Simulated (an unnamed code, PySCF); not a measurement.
A design asks for orbital gap 7.4 to 11 eV (r2SCAN/def2-TZVPD, PySCF); atomisation energy De 1000 to 1500 kJ/mol (CCSD(T)/CBS(def2-TZVPPD,def2-QZVPPD), the unnamed code); mean static polarisability 28 to 43 bohr³ (PBE/def2-TZVPD, PySCF). Which of the computed substances qualify?

This is not unique; one that fits is 

| substance | orbital gap | atomisation energy De | mean static polarisability | conditions |
|---|---|---|---|---|
| H4Ge (SMILES [GeH4]) | 9.06 eV | 1236.0 kJ/mol | 36.4 bohr³ | gas phase, geometry ωB97X-D3(BJ)/def2-TZVPD; geometry B3LYP-D3(BJ)/def2-TZVP (unnamed code). Frozen core, no spin-orbit coupling |

Stability and synthesis are not judged here.
